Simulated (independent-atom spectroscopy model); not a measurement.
**X-ray reflectivity of Fe / Si / Hf / MgO**

Calculated: specular X-ray reflectivity by Parratt recursion with Névot-Croce roughness and Henke factors; no beam divergence or background; θ is the grazing angle of incidence, not 2θ. Photon energy 6930.3 eV; layers from the top.

```
layer  density (g/cm³)  thickness (nm)  roughness of its top (nm)
   Fe             7.51            41.3                       0.51
   Si             2.06            52.4                       0.51
   Hf            12.54            2.74                       0.18
  MgO             3.58       substrate                       0.69
```

(θ (°), log₁₀ R): (0.060, 0.00), (0.070, 0.00), (0.080, 0.00), (0.090, 0.00), (0.100, 0.00), (0.110, -0.01), (0.120, -0.01), (0.130, -0.01), (0.140, -0.01), (0.150, -0.01), (0.160, -0.01), (0.170, -0.01), (0.180, -0.01), (0.190, -0.01), (0.200, -0.01), (0.210, -0.01), (0.220, -0.01), (0.230, -0.01), (0.240, -0.01), (0.250, -0.01), (0.260, -0.02), (0.270, -0.02), (0.280, -0.02), (0.290, -0.02), (0.300, -0.02), (0.310, -0.02), (0.320, -0.02), (0.330, -0.03), (0.340, -0.03), (0.350, -0.03), (0.360, -0.03), (0.370, -0.04), (0.380, -0.04), (0.390, -0.05), (0.400, -0.07), (0.410, -0.10), (0.420, -0.19), (0.430, -0.67), (0.440, -0.58), (0.450, -0.35), (0.460, -0.62), (0.470, -1.21), (0.480, -0.87), (0.490, -1.39), (0.500, -1.35), (0.510, -0.64), (0.520, -0.56), (0.530, -0.82), (0.540, -2.07), (0.550, -1.45)

The reflectivity stays below one half from 0.43° on. Away from its ends the grid shows 4 minima deeper than 0.02 in log₁₀ R, and log₁₀ R is -1.5 at 0.55°.
